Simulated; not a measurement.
# How much do the gradients of Y depend on the method?

Cell: a computed structure from the Materials Project (it need not be an observed phase), atoms as given.

```cif
data_structure
_symmetry_space_group_name_H-M 'P 1'
_symmetry_Int_Tables_number 1
_cell_length_a 3.6426
_cell_length_b 3.6426
_cell_length_c 5.8792
_cell_angle_alpha 90.000
_cell_angle_beta 90.000
_cell_angle_gamma 120.000
_cell_volume 67.56
loop_
_atom_site_label
_atom_site_type_symbol
_atom_site_fract_x
_atom_site_fract_y
_atom_site_fract_z
_atom_site_occupancy
Y1 Y 0.33333 0.66667 0.25000 1
Y2 Y 0.66667 0.33333 0.75000 1
```

Atoms are numbered from 1 in the order listed; like atoms form one site, named after its first atom.

First run. All values are calculated (DFT, PBE, plane waves and PAW, scalar-relativistic, 420 eV cutoff, Γ-centred 10×10×6 k-points, Fermi–Dirac smearing 0.05 eV), not measured.

```
site  atom  V_zz (10²¹ V/m²)     η
   Y     1              1.91  0.00
```

Second run. The same atoms and settings, except that the functional is r2SCAN and the cutoff is 500 eV.

(1) Given the first result, estimate the second.

Answers

(1) 

| site | atom | V_zz | η | change of V_zz |
| --- | --- | --- | --- | --- |
| Y | 1 | 1.93 | 0.00 | +0.02 |

No V_zz moves by more than 0.02.

The run finds no gap above 0.1 eV (a metal, or nearly one), so the gradients can move by 10 % or more with the k-mesh. Without spin–orbit coupling (the program notes it for Y) the gradients can shift by some per cent, and by up to a factor of two, as the program warns.

Time and hardware: of two timed runs behind this (inputs of 2 atoms), the shorter needed 4.4 s of wall time and the longer 11 s, on one thread of Arm Neoverse V1. Launch command: `dft run input.yaml --threads 1 --pin off --max-ram 3072MiB --backend cpu --events-out ev --progress --plain --runs-dir out`. The hosts were shared with other jobs. The program was a development build.
